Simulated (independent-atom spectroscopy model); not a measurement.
# Simulated characterisation of RbAlF₄

Density 3.707 g/cm³ (from a cell in the Crystallography Open Database); formula mass 188 g/mol; mass fractions Rb 45.4 %, Al 14.3 %, F 40.3 %.

**X-ray optical constants.** Calculated from Henke scattering factors for independent atoms, n = 1 − δ + iβ; rough below about 100 eV and near edges. The attenuation length counts photoabsorption alone, and no critical angle is given where β exceeds 0.3 δ.

```
hν (eV)          δ          β  attenuation length (μm)  critical angle (°)
  91.84  3.151e-02  2.318e-02                   0.0463                   –
  183.3  1.056e-02  7.380e-03                   0.0729                   –
 2293.2  1.285e-04  2.752e-05                     1.56               0.918
 5414.7  2.423e-05  1.175e-06                     15.5               0.399
 6403.8  1.725e-05  6.213e-07                     24.8               0.337
   7940  1.115e-05  2.736e-07                     45.4               0.271
   8630  9.421e-06  1.990e-07                     57.4               0.249
 9251.7  8.181e-06  1.525e-07                     69.9               0.232
   9590  7.606e-06  1.330e-07                     77.4               0.223
22162.9  1.432e-06  3.429e-08                      130              0.0970
  25400  1.092e-06  2.061e-08                      188              0.0847
```

The total electron density is 1.02 per Å³.

**Photoelectron survey.** Simulated without chemical shifts from Dirac-Slater cross sections, dipole angular factors and TPP-2M paths; analyser transmission is flat. The TPP-2M gap parameter is set to 0, which shortens the paths if the solid is an insulator. Listed are full shells bound by more than 14 eV, with kinetic energy above 150 eV and area above 1 % of the strongest (a doublet is listed only if both partners pass the cuts on binding and kinetic energy, and then whole if its stronger partner passes 1 %); Auger lines and the 2s levels of N, O and F are left out, and shallow levels are bands in real solids.

Conditions: photon energy 1253.6 eV, 60° between source and analyser.

| binding energy (eV) | assignment | relative intensity |
| --- | --- | --- |
| 15.3 | Rb 4p3/2 | 3.7 |
| 16.3 | Rb 4p1/2 | 1.9 |
| 30.5 | Rb 4s | 2.2 |
| 72.6 | Al 2p | 5.5 |
| 112.0 | Rb 3d5/2 | 24.7 |
| 113.0 | Rb 3d3/2 | 17.0 |
| 117.8 | Al 2s | 6.7 |
| 239.1 | Rb 3p3/2 | 31.1 |
| 248.7 | Rb 3p1/2 | 15.8 |
| 326.7 | Rb 3s | 12.5 |
| 685.4 | F 1s | 100.0 |

**Electron-excited X-ray lines.** Simulated for a thin foil from relativistic binary-encounter-Bethe cross sections with tabulated yields, Coster-Kronig feeding and branching; no absorption or detector response. Only a fixed set of main lines is modelled (Kα, Kβ; from Sc Lℓ, Lη, Lα, Lβ1-4,6,15, Lγ1-3; from Gd Mα and Mβ, which are rough), and Siegbahn partners within 80 eV are merged at their weighted mean. Lines under 0.5 % are left out.

Conditions: 80 keV beam, spectrum up to 10 keV.

```tsv
energy (keV)	assignment	relative intensity
0.677	F Kα1,2	100.0
1.482	Rb Lℓ	1.8
1.487	Al Kα1,2	34.0
1.542	Rb Lη	0.65
1.694	Rb Lα1,2	43.1
1.752	Rb Lβ1	18.5
1.823	Rb Lβ3,4	2.5
```

**X-ray fluorescence.** Simulated primary fluorescence of a thick homogeneous sample (Sherman equation, xraylib cascade cross sections); no secondary enhancement or detector response. Only a fixed set of main lines is modelled (Kα, Kβ; from Sc Lℓ, Lη, Lα, Lβ1-4,6,15, Lγ1-3; from Gd Mα and Mβ, which are rough), and Siegbahn partners within 80 eV are merged at their weighted mean. Lines under 1 keV or 0.3 % are left out.

Conditions: 17.479 keV photons, incidence 30°, take-off 60° from the surface.

```csv
energy (keV),assignment,relative intensity,depth (μm)
13.375,"Rb Kα1,2",100.0,28
14.958,"Rb Kβ1,3",16.3,29
15.185,Rb Kβ2,1.9,29
```

The depth is the 1/e sampling depth of each line in this geometry.
